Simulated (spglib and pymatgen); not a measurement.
## HfS2: one structure

Space group P-3m1 (No. 164); a = b = 3.640 Å, c = 6.056 Å, α = β = 90.00°, γ = 120.00°

```
atom  site  symmetry       x       y       z
----  ----  --------  ------  ------  ------
Hf      1a      -3m.  0.0000  0.0000  0.0000
S       2d       3m.  0.3333  0.6667  0.2360
```

### Question
With the formal charges Hf +4, S -2, give the electrostatic site potentials and the Ewald energy per formula unit.

### Answer
Ewald energy -100.28 eV per HfS2 (-9676 kJ/mol). Potentials: Hf (1a) -29.78 V, S (2d) 20.36 V (zero of potential: the cell average). This is the point-charge term alone, without repulsion, polarisation or covalency.

Coordinates from mp-985829 of the Materials Project (computed, not measured). (spglib and pymatgen; tolerance 0.01 Å.)
